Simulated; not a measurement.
Formation energies at 0 K from PBEsol in a plane-wave PAW code, against the elements in the same set-up, with no fitted corrections:

| phase | ΔH_f (eV/atom) |
|---|---|
| Nb3Ir, A15 (Cr3Si type) | -0.425 |
| NbIr, L1₀ or tetragonal B2 | -0.532 |

Problem. Is NbIr3, P6_3/mmc (Nb on 2d, Ir on 6h) stable against these phases and the elements? Estimate its formation energy too.

Solution. Its ΔH_f is -0.629 eV/atom. The lowest competing mixture is 0.50 NbIr + 0.50 Ir (fractions of atoms) at -0.266 eV/atom, so it lies 363 meV/atom below it and is stable within this set. The full set behind this holds at least three quarters of the ordered compounds of these elements in the selection from the Crystallography Open Database that was checked; others could change the result. In particular, NbIr3 is known in the cubic L1₂ (Cu3Au type) structure, which is not among the phases compared here, so this result does not show that the hexagonal form is the ground state at this composition.

Standing as an ambient phase not checked: NbIr3, P6_3/mmc (Nb on 2d, Ir on 6h); Nb3Ir, A15 (Cr3Si type); NbIr, L1₀ or tetragonal B2. All cells were relaxed under the symmetry of their starts (and spin orders); stability against distortions was not tested throughout. Rows with no word on spin ran without spin polarisation. Spin–orbit coupling is left out wherever it is not named.

Potentials: the later of the program's two PAW sets.

Formation energies count from the lowest solids of the elements computed at the same level, not from gases.
